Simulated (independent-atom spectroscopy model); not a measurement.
**Data sheet for Tb₃Ru from an independent-atom model**

Density 9.004 g/cm³ (from a DFT-relaxed cell); formula mass 578 g/mol; mass fractions Tb 82.5 %, Ru 17.5 %.

**Photoelectron survey.** Peak areas are calculated for a homogeneous solid (computed cross sections, dipole angular factors, TPP-2M paths, tabulated binding energies of the elements, no chemical shifts). The TPP-2M gap parameter is set to 0, which shortens the paths if the solid is an insulator. Listed are full shells bound by more than 14 eV, with kinetic energy above 150 eV and area above 1 % of the strongest (a doublet is listed only if both partners pass the cuts on binding and kinetic energy, and then whole if its stronger partner passes 1 %); Auger lines and the 2s levels of N, O and F are left out, and shallow levels are bands in real solids.

Conditions: photon energy 1486.7 eV, 54.7° between source and analyser.

```csv
binding energy (eV),assignment,relative intensity
22.6,Tb 5p3/2,3.7
28.7,Tb 5p1/2,1.8
43.2,Ru 4p3/2,2.4
45.6,Tb 5s,1.9
46.3,Ru 4p1/2,1.2
75.0,Ru 4s,1.2
150.5,Tb 4d,69.6
280.0,Ru 3d5/2,14.3
284.1,Tb 4p3/2,23.9
284.2,Ru 3d3/2,9.9
322.4,Tb 4p1/2,10.8
396.0,Tb 4s,8.6
461.5,Ru 3p3/2,12.0
483.3,Ru 3p1/2,6.0
586.1,Ru 3s,4.2
1241.1,Tb 3d5/2,100.0
1276.9,Tb 3d3/2,63.7
```

**Photon attenuation.** Computed as the mass-weighted sum of elemental attenuation coefficients from the Elam tables.

```
hν (keV)  μ/ρ (cm²/g)  half-value layer (mm)  photo (%)  coherent (%)  incoherent (%)
   8.048        285.1                0.00270       98.5           1.5             0.0
      15        86.58                0.00889       97.4           2.6             0.1
      30        18.39                 0.0419       94.5           5.0             0.5
      40        8.551                 0.0900       91.8           7.0             1.2
    62.9        9.674                 0.0796       95.8           3.1             1.1
     112        2.160                  0.356       89.9           5.2             4.9
     300       0.2313                   3.33       55.2           8.0            36.8
     511       0.1094                   7.04       29.6           6.1            64.2
   661.7      0.08475                   9.08       20.7           4.8            74.5
     740      0.07703                   9.99       17.7           4.2            78.1
```

**X-ray optical constants.** With n = 1 − δ + iβ, δ and β are computed by summing Henke factors over the formula unit; they are rough near edges. The attenuation length counts photoabsorption alone, and no critical angle is given where β exceeds 0.3 δ.

```
hν (eV)          δ          β  attenuation length (μm)  critical angle (°)
  91.84  4.281e-02  2.214e-02                   0.0485                   –
    163  1.932e-02  1.853e-02                   0.0327                   –
    212  1.242e-02  7.742e-03                   0.0601                   –
    236  9.962e-03  5.948e-03                   0.0703                   –
  929.7  1.037e-03  3.390e-04                    0.313                   –
   1740  3.869e-04  1.974e-04                    0.287                   –
   3820  9.939e-05  1.887e-05                     1.37               0.808
 6930.3  2.903e-05  2.289e-06                     6.22               0.437
```

The total electron density is 2.24 per Å³.
